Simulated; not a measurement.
TaC:
```yaml
crystal:
  lattice:
    - [2.76842, 0.00000, 0.00000]
    - [0.00000, 2.76842, 0.00000]
    - [0.00000, 0.00000, 2.76842]
  atoms:
    - { symbol: Ta, position: [0.00000, 0.00000, 0.00000] }
    - { symbol: C, position: [0.50000, 0.50000, 0.50000] }
```

Relaxed with PBEsol. Special points in fractions of this cell's reciprocal vectors: Γ (0.000, 0.000, 0.000); X (0.000, 0.500, 0.000); M (0.500, 0.500, 0.000); R (0.500, 0.500, 0.500).

**Question.** List the band energies nearest the Fermi level at these points for DFT-PBEsol with PAW potentials.

**Answer.** In eV from the Fermi level; about four levels below and three above (degenerate sets whole), none deeper than 8.9 eV; … stands for higher levels left out; points with the same levels are listed once.

```tsv
k	below	above
Γ	-3.22 -3.22	1.11 1.11 1.11
X	-7.85 -2.00 -1.80 -1.80	5.89 6.57 …
M	-3.11 -3.11 -2.22	2.12 2.12 2.12
R	-7.15 -6.74 -6.74 -6.74	8.50 8.50 …
```

Space group Pm-3m (CsCl type). The cell is a constructed one: a structure type filled with these elements; neither database checked (COD, Materials Project) lists it. It is not the phase usual at ambient conditions (space group No. 225). The cell was relaxed with PBEsol under the symmetry of its start. At this level the phase is mechanically unstable. The run is not spin-polarised. Spin–orbit coupling is left out wherever it is not named.

Potentials: the later of the program's two PAW sets.
